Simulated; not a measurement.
According to the unnamed program at the HSE06 level (PAW), Ge in the hexagonal phase (P6_3/mmc; Ge on 4f) relaxes to a = 4.006 Å, c = 6.604 Å. Ge has 4 nearest neighbours from 2.46 Å (tetrahedral).

It is gapped at this level: 0.36 eV (direct). The valence maximum lies at Γ and the conduction minimum at Γ.

An equation-of-state fit gives a bulk modulus of 72.8 GPa.

The starting cell was generated by putting Ge on the sites of the lonsdaleite structure type; the phase itself is real, a metastable form of germanium that has been grown as nanowires. It is not the phase usual at ambient conditions (space group No. 227). Symmetry was held in the HSE06 relaxation; whether a distortion lowers the energy is not shown. The hybrid was solved on a coarse mesh, the path and, where they were found, the r²SCAN edge points; its band edges are the extreme levels among these. Scalar-relativistic: spin–orbit coupling is off unless named, which matters more the heavier the elements.

Potentials: the later of the program's two PAW sets.
